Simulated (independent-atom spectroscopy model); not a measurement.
Simulated survey. Each area is atoms × Dirac-Hartree-Slater cross section × dipole angular factor (unpolarised light) × TPP-2M mean free path, with flat transmission and tabulated elemental binding energies, so there are no chemical shifts. The TPP-2M gap parameter is set to 0, which shortens the paths if the solid is an insulator. Listed are full shells bound by more than 14 eV, with kinetic energy above 150 eV and area above 1 % of the strongest (a doublet is listed only if both partners pass the cuts on binding and kinetic energy, and then whole if its stronger partner passes 1 %); Auger lines and the 2s levels of N, O and F are left out, and shallow levels are bands in real solids. Conditions: photon energy 1253.6 eV, 90° between source and analyser; density 7.8 g/cm³.

Q: Every element of the compound shows at least one peak. Which elements are present, and in what ratio?

```csv
binding energy (eV),relative intensity
20.1,1.5
21.6,0.76
32.1,10.8
33.3,7.5
58.3,15.1
63.7,7.6
95.6,15.2
97.0,7.1
134.2,8.8
136.0,6.0
153.2,4.5
270.0,10.6
280.3,5.4
358.7,4.3
368.3,100.0
374.0,68.5
528.2,64.4
537.5,43.8
573.0,56.6
603.8,26.7
719.0,18.4
766.4,26.0
812.7,11.4
940.0,7.2
```

In this model the signal per atom, relative to the largest, is 0.329 for the peak at 270.0, 1.00 for the peak at 528.2, 0.777 for the peak at 368.3.

A: SrAg₄Sb₂. Assignments: 20.1 Sr 4p3/2, 21.6 Sr 4p1/2, 32.1 Sb 4d5/2, 33.3 Sb 4d3/2, 58.3 Ag 4p3/2, 63.7 Ag 4p1/2, 95.6 Sb 4p, 97.0 Ag 4s, 134.2 Sr 3d5/2, 136.0 Sr 3d3/2, 153.2 Sb 4s, 270.0 Sr 3p3/2, 280.3 Sr 3p1/2, 358.7 Sr 3s, 368.3 Ag 3d5/2, 374.0 Ag 3d3/2, 528.2 Sb 3d5/2, 537.5 Sb 3d3/2, 573.0 Ag 3p3/2, 603.8 Ag 3p1/2, 719.0 Ag 3s, 766.4 Sb 3p3/2, 812.7 Sb 3p1/2, 940.0 Sb 3s. Intensity over signal per atom gives Sr 10.6/0.329 ≈ 32, Sb 64.4/1.00 ≈ 64, Ag 100.0/0.777 ≈ 130, in the ratio 1 : 2 : 4.
